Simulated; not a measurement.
Method: r²SCAN, scalar-relativistic; no spin polarisation; PAW, 600 eV, Γ-centred 6×6×6 mesh, 0.05 eV Gaussian smearing; PAW files: the program's generated set soft_2.

A compound XSe has these computed properties.

* Space group: F-43m (No. 216)
* Conventional cell: a = 7.519 Å, b = 7.519 Å, c = 7.519 Å, α = 90.00°, β = 90.00°, γ = 90.00°
* Volume: 53.13 Å³/atom
* Band gap: 2.33 eV
* Smallest direct gap: 2.95 eV
* Bader charges: X 1.48; Se -1.48 e
* Formation energy from the elements (0 K, uncorrected): -1.95 eV/atom
* Bulk modulus (Birch–Murnaghan): 23 GPa
* Pressure derivative B0′: 4.1
* Shear modulus (Hill): 2.5 GPa
* Young's modulus: 7.3 GPa
* Poisson's ratio: 0.45
* Elastically stable: barely (least eigenvalue 1.7 GPa), so the shear moduli are uncertain

Sites: X on 4a, Se on 4d.

**Question.** Which element is X?
A. Ac
B. Fr
C. Ra
D. Th

**Answer.** C. X is Ra, so the compound is RaSe.

This is a trial structure: the heavier alkaline earths' oxides and chalcogenides take the rock-salt structure.

Semilocal functionals underestimate band gaps, commonly by a third or more. For elements this heavy, spin–orbit coupling would shift levels and gaps; it isn't included here.

Wall-clock times with 2 atoms in the input, where recorded: r2SCAN single point (6 runs), 6.8 to 37 s each; r2SCAN elastic-constant run, 2 min. They ran on 2 threads of Arm Neoverse V2. Each time covers all that its run computed. The hosts were shared, so the times are rough. The program was a development build.
